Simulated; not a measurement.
The end point of a relaxation of Ga. These are r2SCAN (plane waves to 500 eV, PAW, scalar-relativistic) values and carry that method's errors.

```cif
data_Ga4
_chemical_formula_sum 'Ga4'
_space_group_name_H-M_alt 'P 1'
_space_group_IT_number 1
_cell_length_a 4.40887
_cell_length_b 4.40887
_cell_length_c 4.51927
_cell_angle_alpha 90.000
_cell_angle_beta 90.000
_cell_angle_gamma 118.925
loop_
_space_group_symop_operation_xyz
  'x, y, z'
loop_
_atom_site_label
_atom_site_type_symbol
_atom_site_fract_x
_atom_site_fract_y
_atom_site_fract_z
_atom_site_occupancy
Ga1 Ga 0.34400 0.65600 0.58487 1
Ga2 Ga 0.65600 0.34400 0.41513 1
Ga3 Ga 0.84400 0.15600 0.91513 1
Ga4 Ga 0.15600 0.84400 0.08487 1
```

Problem. Determine the symmetry and give the standard cell with its independent sites.

Solution. Space group Cmce (No. 64); a = 4.480 Å, b = 7.595 Å, c = 4.519 Å, α = 90.00°, β = 90.00°, γ = 90.00°

```csv
atom,site,symmetry,x,y,z
Ga,8f,m..,0.0000,0.3440,0.4151
```

This is the AFLOW prototype A_oC8_64_f (A11, as in Ga).

Problem. Give the shortest distances between elements (the closest pairs, up to four, under 3.6 Å).

Solution. Ga–Ga 2.49 Å.

| Quantity | Value |
|---|---|
| Volume per atom | 19.22 Å³ |
| Band gap | no gap (metallic) |
| Density of states at the Fermi level | about 0.15 states/eV/atom (0.05 eV Fermi–Dirac broadening, 12×12×10 k-mesh) |

No spin polarisation in the result.

The run could not lose the symmetry of its start; a randomly shaken copy of 8 atoms returns to this structure.
